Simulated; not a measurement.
SnS (rock salt)

Space group Fm-3m (No. 225); a = b = c = 5.8487 Å, α = β = γ = 90.00°

```tsv
atom	site	symmetry	x	y	z
Sn	4b	m-3m	0.5000	0.5000	0.5000
S	4a	m-3m	0.0000	0.0000	0.0000
```
(The calculation used a cell of 2 atoms; values per cell refer to that cell.)

Grid over V/V₀ and (c/a)/(c/a)₀, subscript 0 meaning the relaxed cell; the conventional c axis lies along z; no internal relaxation.

Level of theory: PBE (plane waves to 420 eV, PAW, scalar-relativistic). k mesh 10×10×10 (Γ-centred), Fermi-Dirac smearing 0.05 eV. Stress and pressure are positive under compression. With partly filled bands, the response to shear is sensitive to the k mesh, so small differences along c/a are uncertain. At this level the bands of SnS touch or barely overlap. SnS was relaxed with its symmetry unable to fall. The relaxation of SnS began in P3_121 and ended in this group. This is one of several known forms of SnS; the measured ambient cells at hand have space group No. 62. The last digit holds for this mesh only.

Changes of σzz (GPa) from the point V/V₀ = 1.000, (c/a)/(c/a)₀ = 1.000 when one coordinate moves alone (two changes are said to add if the coupling is within 5 % of the smaller one, nearly so within 20 %):

```csv
point,change
"V/V₀ = 1.000, (c/a)/(c/a)₀ = 0.920",8.37
"V/V₀ = 1.000, (c/a)/(c/a)₀ = 0.947",5.04
"V/V₀ = 1.000, (c/a)/(c/a)₀ = 0.973",2.26
"V/V₀ = 0.960, (c/a)/(c/a)₀ = 1.000",2.39
"V/V₀ = 0.973, (c/a)/(c/a)₀ = 1.000",1.54
"V/V₀ = 0.987, (c/a)/(c/a)₀ = 1.000",0.74
"V/V₀ = 1.013, (c/a)/(c/a)₀ = 1.000",-0.70
"V/V₀ = 1.027, (c/a)/(c/a)₀ = 1.000",-1.35
"V/V₀ = 1.040, (c/a)/(c/a)₀ = 1.000",-1.95
"V/V₀ = 1.000, (c/a)/(c/a)₀ = 1.027",-1.80
"V/V₀ = 1.000, (c/a)/(c/a)₀ = 1.053",-3.20
"V/V₀ = 1.000, (c/a)/(c/a)₀ = 1.080",-4.24
```

**Question.** Do the two effects add at V/V₀ = 0.960, (c/a)/(c/a)₀ = 0.920? Give the computed change.

**Answer.** The sum of the single changes is 2.39 + (8.37) = 10.76; the calculation gives 12.21, so the coupling contributes 1.45 (over 20 % of the smaller single change, not additive).

**Question.** What is the change at V/V₀ = 0.960, (c/a)/(c/a)₀ = 1.027, where both move, and how far is it from the sum?

**Answer.** The sum of the single changes is 2.39 + (-1.80) = 0.59; the calculation gives 0.21, so the coupling contributes -0.38 (over 20 % of the smaller single change, not additive).

(A scan under strain: stresses follow from slopes of the energy per volume, elastic moduli from its curvatures.)
